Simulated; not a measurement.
InHg:
```yaml
crystal:
  lattice:
    - [1.79853, 1.03838, 4.37398]
    - [-1.79853, 1.03838, 4.37398]
    - [0.00000, -2.07677, 4.37398]
  atoms:
    - { symbol: In, position: [0.50000, 0.50000, 0.50000] }
    - { symbol: Hg, position: [0.00000, 0.00000, 0.00000] }
```

Relaxed with PBEsol. Special points in fractions of this cell's reciprocal vectors: Γ (0.000, 0.000, 0.000); T (0.500, 0.500, 0.500); H2 (0.796, 0.204, 0.500); H0 (0.500, -0.204, 0.204); L (0.500, 0.000, 0.000); S0 (0.352, -0.352, 0.000); S2 (0.648, 0.000, 0.352); F (0.500, 0.000, 0.500).

Problem. List the band energies nearest the Fermi level at these points for PBEsol with spin–orbit coupling (plane waves, PAW).

Solution. In eV from the Fermi level; about four levels below and three above (degenerate sets whole), none deeper than 8.9 eV; points with the same levels are listed once.

| k | below | above |
|---|---|---|
| Γ | -6.12 -6.12 -0.96 -0.96 | 0.69 0.69 6.02 6.02 |
| T | -6.20 -6.20 -6.19 -6.19 | 7.38 7.38 7.56 7.56 |
| H2 | -1.57 -1.57 -1.04 -1.04 | 3.96 3.96 4.53 4.53 |
| L | -4.92 -4.92 -4.15 -4.15 | 1.95 1.95 2.20 2.20 |
| S0 | -2.75 -2.75 -1.69 -1.69 | 0.56 0.56 1.62 1.62 |
| F | -1.23 -1.23 -0.44 -0.44 | 2.68 2.68 7.23 7.23 |

Space group R-3m. The workflow started from an entry of the Crystallography Open Database (COD). Its standing as an ambient phase is unchecked. The PBEsol relaxation kept the symmetry of its start; whether a distortion lowers the energy is not shown.

Potentials: the later of the program's two PAW sets.
